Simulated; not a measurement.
C:
Space group P6₁22 (No. 178); a = b = 3.5564 Å, c = 3.3573 Å, α = β = 90.00°, γ = 120.00°

| atom | site | symmetry | x | y | z |
|---|---|---|---|---|---|
| C | 6b | ..2 | 0.4648 | 0.2324 | 0.0833 |

Relaxed with PBEsol. DFT-PBEsol with PAW potentials gives a gap of 3.99 eV.

**Question.** What gap does HSE06 give on the same cell (PAW)?

**Answer.** 5.39 eV, 1.40 eV more. The hybrid was solved on a coarser mesh and at special points; its gap is the smallest among all of these.

```
k  v1 PBEsol  c1 PBEsol  v1 HSE06  c1 HSE06
-  ---------  ---------  --------  --------
Γ      -1.53       5.46     -1.67      6.91
A      -2.59       5.64       ___       ___
K      -0.72       7.31       ___       ___
H      -0.79       9.65     -0.85     11.28
M      -0.43       6.26       ___       ___
L      -0.02       9.44       ___       ___
```

**Question.** Top valence (v1) and lowest conduction level (c1) in eV from each method's valence maximum (which need not be a listed point): supply the withheld HSE06 values.

**Answer.** 
- L, v1 HSE06: -0.03
- L, c1 HSE06: 11.17
- K, v1 HSE06: -0.74
- K, c1 HSE06: 8.85
- M, v1 HSE06: -0.46
- M, c1 HSE06: 7.71
- A, v1 HSE06: -2.78
- A, c1 HSE06: 7.08

Cost on shared cores: the PBEsol run (SCF on a 9×9×8 mesh, then bands and DOS) very roughly 17 core-seconds, the HSE06 run (SCF on 5×5×5, then a few points) very roughly 40 core-seconds; the tasks are unlike.

Space group P6_122. The start of the workflow was typed in or built on a structure type; neither database checked (COD, Materials Project) lists it. It is not the phase usual at ambient conditions (space group No. 194, 227). Symmetry was held in the PBEsol relaxation; phonons on a q-mesh show no instability.

Potentials: the earlier of the program's two PAW sets. The files were generated under PBE; for other functionals the program regenerates the frozen cores, and for LDA and PBEsol the local potential too.
